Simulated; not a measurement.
## Data sheet: SnS (DFT)

SnS:
```
CELL_PARAMETERS angstrom
      1.90565    -6.08544     0.00000
      1.90565     6.08544     0.00000
      0.00000     0.00000     5.78995
ATOMIC_POSITIONS crystal
  Sn 0.15856 0.84144 0.75000
  Sn 0.84144 0.15856 0.25000
  S  0.80500 0.19500 0.75000
  S  0.19500 0.80500 0.25000
```

Space group Cmcm (No. 63); conventional cell a = 3.8113 Å, b = 12.1709 Å, c = 5.7900 Å, α = β = γ = 90.00°.

Method: the unnamed program at the PBE level (PAW). The cell and atoms are relaxed at this level. Other levels are named where they apply.

### Cell and energy

- Volume per atom: 33.57 Å³
- Density: 3.73 g/cm³
- Formation energy from the elements (no fitted shifts): -0.39 eV/atom

### Electronic structure

- Band gap: 1.17 eV (indirect)
- Valence-band maximum: on the Y–C0 line, 27 % of the way from Y (k = 0.438, 0.443, 0.000 in fractions of the reciprocal vectors)
- Conduction-band minimum: on the Σ0–Γ line, 33 % of the way from Σ0 (k = 0.182, 0.185, 0.000 in fractions of the reciprocal vectors) (2 equivalent valleys)
- Smallest direct gap on the standard path: 1.22 eV
- Electron effective mass: 0.37, 0.44, 0.97 mₑ (principal values)
- Hole effective mass: 0.97, 1.3, 1.8 mₑ (principal values)

The first step of the workflow began from a Materials Project structure, measured or hypothetical; the Crystallography Open Database files this formula in space group No. 63, but the cells were not matched. It is not the phase usual at ambient conditions (space group No. 62). The PBE relaxation kept the symmetry of its start; whether a distortion lowers the energy is not shown. A crystal of weakly bound layers computed without a dispersion correction: the cell and the soft elastic constants depend strongly on that. The references are the lowest solids computed at this level, not always the standard phases. Scalar-relativistic: spin–orbit coupling is off unless named, which matters more the heavier the elements.

Potentials: the later of the program's two PAW sets.
